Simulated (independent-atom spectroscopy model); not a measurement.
# X-ray reflectivity of CoSi₂ / Al₂O₃ / Ru / Si

Simulated: specular X-ray reflectivity by Parratt recursion with Névot-Croce roughness and Henke factors; no beam divergence or background; θ is the grazing angle of incidence, not 2θ. Photon energy 8047.8 eV; layers from the top.

```
layer  density (g/cm³)  thickness (nm)  roughness of its top (nm)
CoSi₂             4.45            7.61                       0.64
Al₂O₃              3.4            2.43                       0.81
   Ru            10.57            31.8                        0.4
   Si             2.33       substrate                       0.63
```

| θ (°) | log₁₀ R |
| --- | --- |
| 0.07 | -0.02 |
| 0.09 | -0.02 |
| 0.11 | -0.03 |
| 0.13 | -0.03 |
| 0.15 | -0.04 |
| 0.17 | -0.05 |
| 0.19 | -0.05 |
| 0.21 | -0.06 |
| 0.23 | -0.07 |
| 0.25 | -0.09 |
| 0.27 | -0.10 |
| 0.29 | -0.12 |
| 0.31 | -0.15 |
| 0.33 | -0.20 |
| 0.35 | -0.26 |
| 0.37 | -0.35 |
| 0.39 | -0.44 |
| 0.41 | -0.45 |
| 0.43 | -0.46 |
| 0.45 | -0.61 |
| 0.47 | -0.78 |
| 0.49 | -0.76 |
| 0.51 | -1.08 |
| 0.53 | -1.24 |
| 0.55 | -1.07 |
| 0.57 | -1.20 |
| 0.59 | -1.71 |
| 0.61 | -1.97 |
| 0.63 | -1.67 |
| 0.65 | -1.70 |
| 0.67 | -2.05 |
| 0.69 | -2.86 |
| 0.71 | -4.21 |
| 0.73 | -2.80 |
| 0.75 | -2.35 |
| 0.77 | -2.16 |
| 0.79 | -2.21 |
| 0.81 | -2.56 |
| 0.83 | -3.03 |
| 0.85 | -2.48 |

The reflectivity stays below one half from 0.37° on. Away from its ends the grid shows 5 minima deeper than 0.02 in log₁₀ R, and log₁₀ R is -2.5 at 0.85°.
